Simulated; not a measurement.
Input file for the program:

Input:
```yaml
crystal:
  lattice:
    - [3.6563633966, 0.0, 0.0]
    - [0.0, 3.6563633966, 0.0]
    - [0.0, 0.0, 3.6563633966]
  atoms:
    - { symbol: Cu, position: [0.0, 0.0, 0.0] }
    - { symbol: I, position: [0.5, 0.5, 0.5] }
kpoints:
  mp_grid: { grid: [11, 11, 11] }
basis: { xc_grid: 2 }
hamiltonian:
  xc: pbe
  pseudopotentials: { paw: { folder: ./paw }, kind: paw }
scf:
  occupations: { method: gaussian, width: 0.05 }
relax:
  f_tol: 0.01
  max_steps: 60
  cell: { stress_tol: 0.008 }
output: { eigenvalues: true }
```

Output (shortened):

```
Pseudopotential: Cu, paw, valence charge 19
Pseudopotential: I, paw, valence charge 17
Functional definition: PBE
Crystal: 2 atoms, lattice volume = 48.882 Å³
Basis set: ecut = 420 eV, 949 PW (Γ), exchange–correlation on 50×50×50 points (8 copies of the dense FFT grid, shifted against one another)
Bands: 22, of which v1, the nominal top of the filled ones, is band 18 counted from 1 (17 counted from 0)
Symmetry: 48 space group operations
Space group: Pm-3m (ITA 221), of the structure as read, at distance tolerance 3.7e-5 Å
k-points: 56 of 1331
SCF iter   1: F=—  HF=-14138.306115 eV  |F-HF|=—  |Δ(HF+E_count)|=         —  Δρ=1.06e-1  dr2=5.30e0  ethr=3.10e-3  ⟨swp⟩=6.5  Hψ=5911  notcnv=0
preconditioner: auto → Kerker (q_TF=auto, 2.593 Å⁻¹)
SCF iter   2: F=—  HF=-14137.294643 eV  |F-HF|=—  |Δ(HF+E_count)|=    1.01e0  Δρ=4.69e-2  dr2=6.13e-1  ethr=3.10e-3  ⟨swp⟩=3.0  Hψ=3110  notcnv=0  defer=1
SCF iter   3: F=—  HF=-14137.060797 eV  |F-HF|=—  |Δ(HF+E_count)|=   2.34e-1  Δρ=1.96e-2  dr2=3.77e-1  ethr=1.70e-3  ⟨swp⟩=2.0  Hψ=2911  notcnv=0
SCF iter   4: F=—  HF=-14137.032799 eV  |F-HF|=—  |Δ(HF+E_count)|=   2.80e-2  Δρ=8.96e-3  dr2=5.50e-2  ethr=1.05e-3  ⟨swp⟩=2.1  Hψ=1822  notcnv=0
SCF iter   5: F=—  HF=-14137.058711 eV  |F-HF|=—  |Δ(HF+E_count)|=   2.59e-2  Δρ=7.04e-3  dr2=4.44e-2  ethr=1.53e-4  ⟨swp⟩=3.0  Hψ=2251  notcnv=0
SCF iter   6: F=—  HF=-14137.053412 eV  |F-HF|=—  |Δ(HF+E_count)|=   5.30e-3  Δρ=2.94e-3  dr2=5.07e-3  ethr=1.23e-4  ⟨swp⟩=2.0  Hψ=1764  notcnv=0
SCF iter   7: F=—  HF=-14137.052875 eV  |F-HF|=—  |Δ(HF+E_count)|=   5.37e-4  Δρ=1.80e-3  dr2=1.05e-3  ethr=1.41e-5  ⟨swp⟩=2.1  Hψ=1804  notcnv=0
SCF iter   8: F=—  HF=-14137.052696 eV  |F-HF|=—  |Δ(HF+E_count)|=   1.79e-4  Δρ=2.79e-4  dr2=2.75e-5  ethr=2.91e-6  ⟨swp⟩=2.0  Hψ=1809  notcnv=0
SCF iter  10: F=-14137.052710 eV  HF=-14137.052710 eV  |F-HF|=1.15e-8  |Δ(HF+E_count)|=   3.14e-7  Δρ=5.44e-6  dr2=1.18e-8  ethr=2.78e-10  ⟨swp⟩=7.5  Hψ=5764  notcnv=0
SCF 1 converged in 10 iterations: F = -14137.052710 eV  dr2 = 1.18e-8
relax step   1: F+E_penalty+E_count = -14137.05270983 eV  Δ(F+E_penalty+E_count) = +0.000e0 eV  max|allowed force component| = 0.0 eV/Å  Δτ_max = 0.0000 Å  P = -0.171 GPa  Ω = 48.882 Å³  (10 SCF iters, dr2 threshold 1.00e-7 eV, accepted)
Crystal: 2 atoms, lattice volume = 48.691 Å³
iter 1 solved again at ethr=1.04e-7 eV; its pass at ethr=3.10e-3 eV (dr2=3.74e-5 eV) is discarded
SCF iter   1: F=—  HF=-14137.052928 eV  |F-HF|=—  |Δ(HF+E_count)|=         —  Δρ=2.05e-4  dr2=5.32e-5  ethr=1.04e-7  ⟨swp⟩=2.8  Hψ=6988  notcnv=0
preconditioner: auto → Kerker (q_TF=auto, 2.594 Å⁻¹)
SCF iter   2: F=—  HF=-14137.052937 eV  |F-HF|=—  |Δ(HF+E_count)|=   8.98e-6  Δρ=1.26e-4  dr2=2.24e-5  ethr=1.04e-7  ⟨swp⟩=1.0  Hψ=1232  notcnv=0
SCF iter   3: F=—  HF=-14137.052936 eV  |F-HF|=—  |Δ(HF+E_count)|=   1.24e-6  Δρ=2.84e-4  dr2=1.99e-5  ethr=6.23e-8  ⟨swp⟩=2.0  Hψ=1673  notcnv=0
SCF iter   4: F=—  HF=-14137.052932 eV  |F-HF|=—  |Δ(HF+E_count)|=   4.59e-6  Δρ=2.76e-5  dr2=2.49e-7  ethr=5.52e-8  ⟨swp⟩=2.0  Hψ=1582  notcnv=0
SCF iter   5: F=-14137.052932 eV  HF=-14137.052932 eV  |F-HF|=7.66e-9  |Δ(HF+E_count)|=   2.62e-7  Δρ=9.62e-6  dr2=5.23e-8  ethr=2.04e-10  ⟨swp⟩=6.4  Hψ=5356  notcnv=0
SCF 2 converged in 5 iterations: F = -14137.052932 eV  dr2 = 5.23e-8
relax step   2: F+E_penalty+E_count = -14137.05293190 eV  Δ(F+E_penalty+E_count) = -2.221e-4 eV  max|allowed force component| = 0.0 eV/Å  Δτ_max = 0.0000 Å  P = -0.045 GPa  Ω = 48.691 Å³  energy of the carried Pulay correction = +9.351e-5 eV  (5 SCF iters, …
Crystal: 2 atoms, lattice volume = 48.625 Å³
iter 1 solved again at ethr=1.52e-8 eV; its pass at ethr=3.10e-3 eV (dr2=5.48e-6 eV) is discarded
SCF iter   1: F=—  HF=-14137.052957 eV  |F-HF|=—  |Δ(HF+E_count)|=         —  Δρ=7.63e-5  dr2=7.54e-6  ethr=1.52e-8  ⟨swp⟩=2.7  Hψ=6990  notcnv=0
preconditioner: auto → Kerker (q_TF=auto, 2.595 Å⁻¹)
SCF iter   2: F=—  HF=-14137.052981 eV  |F-HF|=—  |Δ(HF+E_count)|=   2.41e-5  Δρ=4.98e-5  dr2=3.38e-6  ethr=1.52e-8  ⟨swp⟩=1.0  Hψ=1232  notcnv=0
SCF iter   3: F=—  HF=-14137.052974 eV  |F-HF|=—  |Δ(HF+E_count)|=   6.75e-6  Δρ=1.04e-4  dr2=2.66e-6  ethr=9.39e-9  ⟨swp⟩=2.0  Hψ=1657  notcnv=0
SCF iter   4: F=—  HF=-14137.052974 eV  |F-HF|=—  |Δ(HF+E_count)|=   6.18e-7  Δρ=1.09e-5  dr2=3.88e-8  ethr=7.38e-9  ⟨swp⟩=2.0  Hψ=1581  notcnv=0
SCF iter   5: F=—  HF=-14137.052974 eV  |F-HF|=—  |Δ(HF+E_count)|=   4.99e-8  Δρ=4.26e-6  dr2=1.44e-8  ethr=1.08e-10  ⟨swp⟩=2.2  Hψ=2018  notcnv=0
SCF iter   6: F=-14137.052974 eV  HF=-14137.052974 eV  |F-HF|=5.80e-10  |Δ(HF+E_count)|=   2.73e-9  Δρ=1.82e-6  dr2=1.62e-9  ethr=1.38e-11  ⟨swp⟩=4.1  Hψ=5340  notcnv=0
SCF 3 converged in 6 iterations: F = -14137.052974 eV  dr2 = 1.62e-9
relax step   3: F+E_penalty+E_count = -14137.05297372 eV  Δ(F+E_penalty+E_count) = -4.182e-5 eV  max|allowed force component| = 0.0 eV/Å  Δτ_max = 0.0000 Å  P = +0.001 GPa  Ω = 48.625 Å³  energy of the carried Pulay correction = +1.263e-4 eV  (6 SCF iters, …
Crystal: 2 atoms, lattice volume = 48.625 Å³
iter 1 solved again at ethr=1.51e-7 eV; its pass at ethr=3.10e-3 eV (dr2=5.42e-5 eV) is discarded
SCF iter   1: F=—  HF=-14137.052820 eV  |F-HF|=—  |Δ(HF+E_count)|=         —  Δρ=1.03e-5  dr2=1.95e-8  ethr=1.51e-7  ⟨swp⟩=4.0  Hψ=9906  notcnv=0
preconditioner: auto → Kerker (q_TF=auto, 2.595 Å⁻¹)
SCF iter   2: F=—  HF=-14137.052844 eV  |F-HF|=—  |Δ(HF+E_count)|=   2.37e-5  Δρ=4.27e-5  dr2=4.94e-7  ethr=5.42e-11  ⟨swp⟩=3.1  Hψ=2680  notcnv=0
SCF iter   3: F=—  HF=-14137.052844 eV  |F-HF|=—  |Δ(HF+E_count)|=   1.07e-9  Δρ=1.77e-5  dr2=7.09e-8  ethr=5.42e-11  ⟨swp⟩=2.8  Hψ=2381  notcnv=0
SCF iter   4: F=—  HF=-14137.052844 eV  |F-HF|=—  |Δ(HF+E_count)|=   6.92e-8  Δρ=2.81e-6  dr2=9.89e-10  ethr=5.42e-11  ⟨swp⟩=2.0  Hψ=2253  notcnv=0
SCF iter   5: F=—  HF=-14137.052844 eV  |F-HF|=—  |Δ(HF+E_count)|=   6.43e-9  Δρ=5.63e-7  dr2=8.73e-11  ethr=2.75e-12  ⟨swp⟩=2.0  Hψ=2248  notcnv=0
SCF iter   6: F=—  HF=-14137.052844 eV  |F-HF|=—  |Δ(HF+E_count)|=  8.55e-11  Δρ=1.62e-7  dr2=1.44e-11  ethr=2.43e-13 (applied; sched 1.00e-12)  ⟨swp⟩=2.0  Hψ=1782  notcnv=0
SCF iter   7: F=—  HF=-14137.052844 eV  |F-HF|=—  |Δ(HF+E_count)|=  5.46e-12  Δρ=3.89e-8  dr2=6.69e-13  ethr=3.99e-14 (applied; sched 1.00e-12)  ⟨swp⟩=2.0  Hψ=1746  notcnv=0
SCF iter   8: F=-14137.052844 eV  HF=-14137.052844 eV  |F-HF|=7.28e-12  |Δ(HF+E_count)|=  3.64e-12  Δρ=1.31e-8  dr2=7.46e-14  ethr=1.00e-12  ⟨swp⟩=4.9  Hψ=4683  notcnv=0
SCF 4 converged in 8 iterations: F = -14137.052844 eV  dr2 = 7.46e-14
relax step   4: F+E_penalty+E_count = -14137.05284351 eV  Δ(F+E_penalty+E_count) = +1.302e-4 eV  max|allowed force component| = 0.0 eV/Å  Δτ_max = 0.0000 Å  P = +0.002 GPa  Ω = 48.625 Å³  stress off target by 1.58e-3 GPa  SCF on the basis re-selected at this …
basis re-selected at this cell: Δ(F+E_penalty+E_count) = +1.302e-4 eV, ΔP = +0.001 GPa vs the last step
the relaxation is at rest under the 48 symmetry operations that the run kept from its start: a minimum is not shown …
SCF converged after 8 iterations
Free energy (F): -14137.052844 eV
Harris-Foulkes:  -14137.052844 eV  (|F-HF|=7.28e-12)
Internal energy: -14137.051446 eV  (E = F + TS)
E sigma→0 (E₀):  -14137.052145 eV
Entropy (-TS):   -0.001398 eV (-0.699 meV/atom)
Fermi energy:    9.895607 eV
--- Per-component energies (eV) ---
  E_band       = -789.115141
  E_kinetic    = 416.909486
  E_local      = -7323.906621  (includes V_loc(G=0)·N_el)
  E_nonlocal   = 1022.969956
  E_hartree    = 3189.518035
  E_xc         = -173.584036
  E_vxc        = -195.641518  (∫ρ·V_xc dr)
  E_paw        = -6609.126625  (= ΣΔE_a)
  E_vpaw       = -1088.481177  (= ΣTr[D̂ρ^β])
  E_aug_tail   = -0.001345  (compensation charges beyond the density's cutoff)
  E_ewald      = -4659.830296
  E_smearing   = -0.001398  (= −TS)
  E_closure    =  0.000000  (closes the sum)
  Σ components = -14137.052844   (vs F -14137.052844, Δ=0.00e0)
  [band-id]    e_kinetic+e_local+e_nonlocal+2·e_hartree+e_vxc+e_vpaw+e_augmentation_tail = -789.115149   (vs E_band -789.115141, Δ=-7.83e-6)
--- Forces (eV/Å), atoms counted from 1 ---
  atom   1  Cu     0.00000000     0.00000000     0.00000000
  atom   2  I      0.00000000     0.00000000     0.00000000
  max |Σ_I F_I| component: 0.0 eV/Å
--- Stress (GPa, compression-positive) ---
        0.001582       0.000000       0.000000
        0.000000       0.001582       0.000000
        0.000000       0.000000       0.001582
  P = ⅓ Tr σ = 0.0016 GPa (0.016 kbar)
--- Band table (eV; the first three rows and the last of 56) ---
  k-point 0: bands = ["-101.4074", "-58.8313", "-58.8313", "-58.8313", "-35.2025", "-35.2025", "-35.1942", "-35.1942", "-35.1942", "-3.8921", "7.9697", "7.9697", "8.3705", "8.3705", "8.3705", "8.3853", "8.3853", "8.3853", "9.5701", "15.4605", "15.4605", "20.1267"]
  k-point 1: bands = ["-101.4074", "-58.8314", "-58.8313", "-58.8313", "-35.2025", "-35.2021", "-35.1943", "-35.1943", "-35.1942", "-3.8418", "7.4130", "7.9775", "8.1333", "8.1333", "8.1698", "8.3867", "8.6790", "8.6790", "10.1931", "15.5100", "15.8186", "19.6898"]
  k-point 2: bands = ["-101.4074", "-58.8315", "-58.8313", "-58.8313", "-35.2024", "-35.2009", "-35.1945", "-35.1945", "-35.1941", "-3.7001", "6.2379", "7.9440", "7.9440", "7.9987", "8.2367", "8.3902", "9.0294", "9.0294", "10.9779", "15.6558", "16.5455", "18.7166"]
  k-point 55: bands = ["-101.4074", "-58.8317", "-58.8317", "-58.8317", "-35.1964", "-35.1964", "-35.1964", "-35.1945", "-35.1945", "-1.9291", "5.7513", "5.7513", "5.7674", "8.5203", "8.5203", "9.0370", "9.1755", "9.1755", "11.1884", "11.8986", "11.8986", "12.8957"]
--- Relaxed structure (3 steps of the walk, 3 accepted, 1 SCFs on fresh bases) ---
  F+E_penalty+E_count = -14137.05284351 eV   max|allowed force component| = 0.0 eV/Å   (the final SCF, on the basis selected at the relaxed cell)
  cell:  # Å, volume = 48.6247 Å³
    - [3.6499393680536265, 0.0, 0.0]
    - [0.0, 3.6499393680536265, 0.0]
    - [0.0, 0.0, 3.6499393680536265]
  atoms:
    - { symbol: Cu, position: [-1.2475560943420005e-49, 0.0, 0.0] }
    - { symbol: I, position: [0.5, 0.5, 0.5] }
```

Cost: about 16 core-seconds (a rough figure) on shared cores.

The start of the workflow was typed in or built on a structure type; neither database checked (COD, Materials Project) lists it. It is not the phase usual at ambient conditions (space group No. 216). The cell was relaxed with PBE under the symmetry of its start; its stability against distortions is not shown here. The run is not spin-polarised. Its formation energy is positive at this level, so the cell may be metastable or incomplete. Scalar-relativistic: spin–orbit coupling is off unless named, which matters more the heavier the elements.

Potentials: the earlier of the program's two PAW sets.

The program is a plane-wave DFT code.
